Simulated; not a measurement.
Input:

Input:
```yaml
crystal:
  lattice:
    - [-2.1536728832, 2.1536728832, 5.3070550229]
    - [2.1536728832, -2.1536728832, 5.3070550229]
    - [2.1536728832, 2.1536728832, -5.3070550229]
  atoms:
    - { symbol: La, position: [0.0, 0.0, 0.0] }
    - { symbol: Ga, position: [0.6187480927, 0.6187480927, 0.0] }
    - { symbol: Ga, position: [0.3812519073, 0.3812519073, 0.0] }
    - { symbol: Ga, position: [0.75, 0.25, 0.5] }
    - { symbol: Pd, position: [0.25, 0.75, 0.5] }
kpoints:
  mp_grid: { grid: [13, 13, 13] }
  band_path:
    path:
      - [[0.0, 0.0, 0.0], [0.0, 0.0, 0.5], [0.25, 0.25, 0.25], [0.0, 0.5, 0.0], [0.0, 0.0, 0.0], [0.5, 0.5, -0.5], [0.2911710846, 0.7088289154, -0.2911710846]]  # Γ-X-P-N-Γ-M-S
      - [[-0.2911710846, 0.2911710846, 0.2911710846], [0.0, 0.0, 0.0]]  # S_0-Γ
      - [[0.0, 0.0, 0.5], [-0.0823421691, 0.0823421691, 0.5]]  # X-R
      - [[0.5, 0.5, -0.0823421691], [0.5, 0.5, -0.5]]  # G-M
    npoints: 12
hamiltonian:
  xc: r2scan
  pseudopotentials: { paw: { folder: ./paw }, kind: paw }
scf:
  n_extra_bands: 10
  convergence: { dr2_threshold: 0.0000000001 }
  occupations: { method: gaussian, width: 0.1 }
checkpoint: { write: metal.run }
output:
  forces: true
  stress: true
  eigenvalues: true
  cutoff_correction: 700 eV
  dos:
    e_range: [-15.0, 12.0]
    de: 0.05
    nscf_kmesh: { grid: [20, 20, 20] }
    projected: { site_lists: { cell: [Ga, La, Pd] } }
```

Output (shortened):

```
basis.fft_grid_basis auto: the FFT boxes are laid along the combinations [[1, 0, 1], [0, 1, 1], [0, 0, 1]] of the cell's own vectors, 4.307, 4.307 and 6.119 Å …
La: projections on atomic orbitals take those of the free atom [Kr 4d10] 4f0 5s2 5p6 5d1 6s2, of charge +0.00 (hamiltonian.pseudopotentials.projection_atoms) …
Pseudopotential: La, paw, valence charge 11
Pseudopotential: Ga, paw, valence charge 13
Pseudopotential: Pd, paw, valence charge 18
Functional definition: r2SCAN
Crystal: 5 atoms, lattice volume = 98.463 Å³
Basis set: ecut = 500 eV, 2491 PW (Γ), FFT grids on a1+a3, a2+a3, a3, exchange–correlation on 128×128×180 points (64 copies of the dense FFT grid, shifted against one another)
Bands: 44, of which v1, the nominal top of the filled ones, is band 34 counted from 1 (33 counted from 0)
Symmetry: 8 space group operations
Space group: I-4m2 (ITA 119), of the structure as read, at distance tolerance 4.6e-5 Å
k-points: 196 of 2197 (time reversal used)
SCF iter   1: F=—  HF=-24647.468965 eV  |F-HF|=—  |Δ(HF+E_count)|=         —  Δρ=5.02e-1  dr2=5.53e2  dr2_τ=1.09e1  ethr=3.10e-3  ⟨swp⟩=6.0  Hψ=28910  notcnv=0
preconditioner: auto → Kerker (q_TF=auto, 2.565 Å⁻¹)
SCF iter   2: F=—  HF=-24643.709095 eV  |F-HF|=—  |Δ(HF+E_count)|=    3.76e0  Δρ=2.50e-1  dr2=6.99e1  dr2_τ=1.68e1  ethr=3.10e-3  ⟨swp⟩=9.6  Hψ=34157  notcnv=0  defer=250
SCF iter   3: F=—  HF=-24632.671767 eV  |F-HF|=—  |Δ(HF+E_count)|=    1.10e1  Δρ=1.36e-1  dr2=2.43e1  dr2_τ=7.32e-1  ethr=3.10e-3  ⟨swp⟩=6.0  Hψ=22695  notcnv=0  defer=428
SCF iter   4: F=—  HF=-24626.563114 eV  |F-HF|=—  |Δ(HF+E_count)|=    6.11e0  Δρ=4.62e-2  dr2=3.29e0  dr2_τ=7.07e-2  ethr=3.10e-3  ⟨swp⟩=4.3  Hψ=19802  notcnv=0  defer=846
SCF iter   5: F=—  HF=-24625.411865 eV  |F-HF|=—  |Δ(HF+E_count)|=    1.15e0  Δρ=1.68e-2  dr2=5.44e-1  dr2_τ=1.96e-2  ethr=3.10e-3  ⟨swp⟩=4.0  Hψ=19369  notcnv=0  defer=588
SCF iter   6: F=—  HF=-24625.379500 eV  |F-HF|=—  |Δ(HF+E_count)|=   3.24e-2  Δρ=1.17e-2  dr2=2.71e-1  dr2_τ=3.56e-3  ethr=8.00e-4  ⟨swp⟩=2.4  Hψ=10231  notcnv=0  defer=589
SCF iter   7: F=—  HF=-24625.316978 eV  |F-HF|=—  |Δ(HF+E_count)|=   6.25e-2  Δρ=5.55e-3  dr2=6.55e-2  dr2_τ=9.22e-4  ethr=3.98e-4  ⟨swp⟩=4.3  Hψ=17208  notcnv=0  defer=594
SCF iter   8: F=—  HF=-24625.302277 eV  |F-HF|=—  |Δ(HF+E_count)|=   1.47e-2  Δρ=2.20e-3  dr2=1.14e-2  dr2_τ=2.47e-4  ethr=9.64e-5  ⟨swp⟩=3.2  Hψ=17302  notcnv=0  defer=485
SCF iter  17: F=-24625.300557 eV  HF=-24625.300557 eV  |F-HF|=6.55e-11  |Δ(HF+E_count)|=  2.80e-10  Δρ=2.54e-7  dr2=8.41e-11  dr2_τ=1.37e-12  ethr=1.00e-12  ⟨swp⟩=12.5  Hψ=42585  notcnv=0
SCF 1 converged in 17 iterations: F = -24625.300557 eV  dr2 = 8.41e-11
NSCF: frozen V_eff on 112 k-points
NSCF: frozen V_eff on 641 k-points
SCF converged after 17 iterations
Free energy (F): -24625.300557 eV
Harris-Foulkes:  -24625.300557 eV  (|F-HF|=6.55e-11)
Internal energy: -24625.291281 eV  (E = F + TS)
E sigma→0 (E₀):  -24625.295919 eV
Entropy (-TS):   -0.009276 eV (-1.855 meV/atom)
Estimated correction to a cutoff of 700 eV: -0.008807 eV
Fermi energy:    12.661165 eV
--- Per-component energies (eV) ---
  E_band       = -325.813870
  E_kinetic    = 971.052397
  E_local      = -7086.432250  (includes V_loc(G=0)·N_el)
  E_nonlocal   = 179.449622
  E_hartree    = 3939.418378
  E_xc         = -439.306651
  E_vxc        = -523.690510  (∫ρ·V_xc dr)
  E_paw        = -15284.827816  (= ΣΔE_a)
  E_vpaw       = -1777.246293  (= ΣTr[D̂ρ^β])
  E_aug_tail   = 0.000249  (compensation charges beyond the density's cutoff)
  E_vtau       = 32.215723  (kinetic-family band-sum trace: ∫τ·v_τ [+ j·A + Jᵃ·Aᵃ] dr)
  E_ewald      = -6902.302154
  E_core_change = -2.343056  (= ΣΔE_core)
  E_smearing   = -0.009276  (= −TS)
  E_closure    = 0.000000  (closes the sum)
  Σ components = -24625.300557   (vs F -24625.300557, Δ=0.00e0)
  [band-id]    e_kinetic+e_local+e_nonlocal+2·e_hartree+e_vxc+e_vpaw+e_augmentation_tail+e_vtau = -325.814306   (vs E_band -325.813870, Δ=-4.36e-4)
--- Forces (eV/Å), atoms counted from 1 ---
  atom   1  La     0.00000000     0.00000000     0.00000000
  atom   2  Ga     0.00000000     0.00000000    -0.00010161
  atom   3  Ga     0.00000000     0.00000000     0.00010161
  atom   4  Ga     0.00000000     0.00000000     0.00000000
  atom   5  Pd     0.00000000     0.00000000     0.00000000
  max |Σ_I F_I| component: 5.20e-17 eV/Å
--- Stress (GPa, compression-positive) ---
       -0.008731       0.000000       0.000000
        0.000000      -0.008731       0.000000
        0.000000       0.000000      -0.007956
  P = ⅓ Tr σ = -0.0085 GPa (-0.085 kbar)
--- Band table (eV; the first three rows and the last of 196) ---
  k-point 0: bands = ["-74.1903", "-39.1123", "-39.0915", "-39.0915", "-21.0985", "-4.4869", "-4.3176", "-4.3176", "-2.6711", "-2.6711", "-2.6593", "-2.6581", "-2.6232", "-2.4290", "-2.3213", "-2.3213", "-2.3032", "-2.3006", "-2.2809", "-2.2449", "-2.2142", …
  k-point 1: bands = ["-74.1903", "-39.1123", "-39.0916", "-39.0916", "-21.0968", "-4.4821", "-4.3399", "-4.3312", "-2.6852", "-2.6781", "-2.6552", "-2.6381", "-2.6190", "-2.4306", "-2.3422", "-2.3271", "-2.2974", "-2.2924", "-2.2799", "-2.2441", "-2.2112", …
  k-point 2: bands = ["-74.1903", "-39.1123", "-39.0917", "-39.0917", "-21.0921", "-4.4701", "-4.3955", "-4.3684", "-2.6956", "-2.6895", "-2.6517", "-2.6135", "-2.6082", "-2.4387", "-2.3734", "-2.3331", "-2.2940", "-2.2914", "-2.2631", "-2.2459", "-2.2053", …
  k-point 195: bands = ["-74.1903", "-39.1124", "-39.0916", "-39.0915", "-21.0966", "-4.5381", "-4.3301", "-4.3113", "-2.6932", "-2.6574", "-2.6568", "-2.6154", "-2.5837", "-2.5165", "-2.3848", "-2.3828", "-2.3344", "-2.3066", "-2.2493", "-2.2220", "-2.1806", …
```

Cost: around 16 core-minutes (rough) on shared cores.

The workflow started from a Materials Project entry (that database holds measured and hypothetical structures alike); the Crystallography Open Database copy checked does not list it. With Ga and Pd taken as one species the cell has the higher symmetry I4/mmm, so it may be an ordered model of a mixed-site phase. Its standing as an ambient phase is unchecked. The cell was relaxed with r²SCAN under the symmetry of its start; whether a distortion lowers the energy is not shown. The run is not spin-polarised. Spin–orbit coupling is left out wherever it is not named.

Potentials: the earlier of the program's two PAW sets. The files were generated under PBE; for other functionals the program regenerates the frozen cores, and for LDA and PBEsol the local potential too.

The program is a plane-wave DFT code.
